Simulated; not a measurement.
Geometry optimisation: input, command and trajectory.

```yaml
crystal:
  lattice:
    - [4.2066559968, 0.0, 0.0]
    - [-2.1033279984, 3.6430709583, 0.0]
    - [0.0, 0.0, 4.4396888754]
  atoms:
    - { symbol: Tl, position: [0.0, 0.0, 0.0] }
    - { symbol: Pd, position: [0.0, 0.0, 0.5] }
    - { symbol: Pd, position: [0.3333333333, 0.6666666667, 0.0] }
    - { symbol: Pd, position: [0.6666666667, 0.3333333333, 0.0] }
basis:
  ecutwfc: 420
kpoints:
  mp_grid: { grid: [6, 6, 4] }
hamiltonian:
  xc: pbe
scf:
  occupations: { method: gaussian, width: 0.1 }
  lower_state_search: "off"
output:
  forces: true
  stress: true
  eigenvalues: true
relax:
  adjacent_minimum: "off"
  f_tol: 0.04
  max_steps: 70
  cell: { stress_tol: 0.4 }
```

```bash
dft run input.yaml --threads 1 --pin off --max-ram 2560MiB --backend cpu --events-out ev --progress --plain --runs-dir out
```

Theory: DFT PBE, scalar-relativistic, plane waves, PAW.

Of 9 frames 9 are shown, positions in Å and forces in eV/Å; the SCF threshold varies from step to step. The basis is chosen afresh for the last frame, the zero of the energies, and at times for earlier ones too; energy and pressure step there, also at an unchanged geometry. 

```xyz
4
Lattice="4.2067 0.0000 0.0000 -2.1033 3.6431 0.0000 0.0000 0.0000 4.4397" Properties=species:S:1:pos:R:3:forces:R:3 pbc="T T T" step=1 free_energy_over_end_meV_per_atom=1317.51 pressure_GPa=75.83
Tl    0.0000    0.0000    0.0000    0.0000    0.0000    0.0000
Pd    0.0000    0.0000    2.2198    0.0000    0.0000    0.0000
Pd    0.0000    2.4287    0.0000    0.0000    0.0000    0.0000
Pd    2.1033    1.2144    0.0000    0.0000    0.0000    0.0000
4
Lattice="4.3823 0.0000 0.0000 -2.1911 3.7952 0.0000 0.0000 0.0000 4.6562" Properties=species:S:1:pos:R:3:forces:R:3 pbc="T T T" step=2 free_energy_over_end_meV_per_atom=523.66 pressure_GPa=36.42
Tl    0.0000    0.0000    0.0000    0.0000    0.0000    0.0000
Pd    0.0000    0.0000    2.3281    0.0000    0.0000    0.0000
Pd    0.0000    2.5301    0.0000    0.0000    0.0000    0.0000
Pd    2.1911    1.2651    0.0000    0.0000    0.0000    0.0000
4
Lattice="4.5485 0.0000 0.0000 -2.2742 3.9391 0.0000 0.0000 0.0000 4.8726" Properties=species:S:1:pos:R:3:forces:R:3 pbc="T T T" step=3 free_energy_over_end_meV_per_atom=150.41 pressure_GPa=14.11
Tl    0.0000    0.0000    0.0000    0.0000    0.0000    0.0000
Pd    0.0000    0.0000    2.4363    0.0000    0.0000    0.0000
Pd    0.0000    2.6261    0.0000    0.0000    0.0000    0.0000
Pd    2.2742    1.3130    0.0000    0.0000    0.0000    0.0000
4
Lattice="4.6956 0.0000 0.0000 -2.3478 4.0665 0.0000 0.0000 0.0000 5.0946" Properties=species:S:1:pos:R:3:forces:R:3 pbc="T T T" step=4 free_energy_over_end_meV_per_atom=41.95 pressure_GPa=0.64
Tl    0.0000    0.0000    0.0000    0.0000    0.0000    0.0000
Pd    0.0000    0.0000    2.5473    0.0000    0.0000    0.0000
Pd    0.0000    2.7110    0.0000    0.0000    0.0000    0.0000
Pd    2.3478    1.3555    0.0000    0.0000    0.0000    0.0000
4
Lattice="4.7014 0.0000 0.0000 -2.3507 4.0715 0.0000 0.0000 0.0000 5.1112" Properties=species:S:1:pos:R:3:forces:R:3 pbc="T T T" step=5 free_energy_over_end_meV_per_atom=41.61 pressure_GPa=0.04
Tl    0.0000    0.0000    0.0000    0.0000    0.0000    0.0000
Pd    0.0000    0.0000    2.5556    0.0000    0.0000    0.0000
Pd    0.0000    2.7144    0.0000    0.0000    0.0000    0.0000
Pd    2.3507    1.3572    0.0000    0.0000    0.0000    0.0000
4
Lattice="4.7014 0.0000 0.0000 -2.3507 4.0715 0.0000 0.0000 0.0000 5.1112" Properties=species:S:1:pos:R:3:forces:R:3 pbc="T T T" step=6 free_energy_over_end_meV_per_atom=9.25 pressure_GPa=2.67
Tl    0.0000    0.0000    0.0000    0.0000    0.0000    0.0000
Pd    0.0000    0.0000    2.5556    0.0000    0.0000    0.0000
Pd    0.0000    2.7144    0.0000    0.0000    0.0000    0.0000
Pd    2.3507    1.3572    0.0000    0.0000    0.0000    0.0000
4
Lattice="4.7285 0.0000 0.0000 -2.3643 4.0950 0.0000 0.0000 0.0000 5.1824" Properties=species:S:1:pos:R:3:forces:R:3 pbc="T T T" step=7 free_energy_over_end_meV_per_atom=1.51 pressure_GPa=0.91
Tl    0.0000    0.0000    0.0000    0.0000    0.0000    0.0000
Pd    0.0000    0.0000    2.5912    0.0000    0.0000    0.0000
Pd    0.0000    2.7300    0.0000    0.0000    0.0000    0.0000
Pd    2.3643    1.3650    0.0000    0.0000    0.0000    0.0000
4
Lattice="4.7404 0.0000 0.0000 -2.3702 4.1053 0.0000 0.0000 0.0000 5.2302" Properties=species:S:1:pos:R:3:forces:R:3 pbc="T T T" step=8 free_energy_over_end_meV_per_atom=0.29 pressure_GPa=0.06
Tl    0.0000    0.0000    0.0000    0.0000    0.0000    0.0000
Pd    0.0000    0.0000    2.6151    0.0000    0.0000    0.0000
Pd    0.0000    2.7369    0.0000    0.0000    0.0000    0.0000
Pd    2.3702    1.3684    0.0000    0.0000    0.0000    0.0000
4
Lattice="4.7404 0.0000 0.0000 -2.3702 4.1053 0.0000 0.0000 0.0000 5.2302" Properties=species:S:1:pos:R:3:forces:R:3 pbc="T T T" step=9 free_energy_over_end_meV_per_atom=0.00 pressure_GPa=0.03
Tl    0.0000    0.0000    0.0000    0.0000    0.0000    0.0000
Pd    0.0000    0.0000    2.6151    0.0000    0.0000    0.0000
Pd    0.0000    2.7369    0.0000    0.0000    0.0000    0.0000
Pd    2.3702    1.3684    0.0000    0.0000    0.0000    0.0000
```

The start puts this composition into another compound's structure type, which needn't suit it. The cell swells from 17.0 to 25.4 Å³ an atom, so the end can be far from any stable crystal. At the end the space group is P6/mmm (tolerance 0.05 Å).

The run took 28 s on 1 thread of Arm Neoverse V2, with other jobs on the host, peak memory 0.39 GiB.

The k mesh is coarse. Spin–orbit coupling is left out, which can shift energies with elements as heavy as these.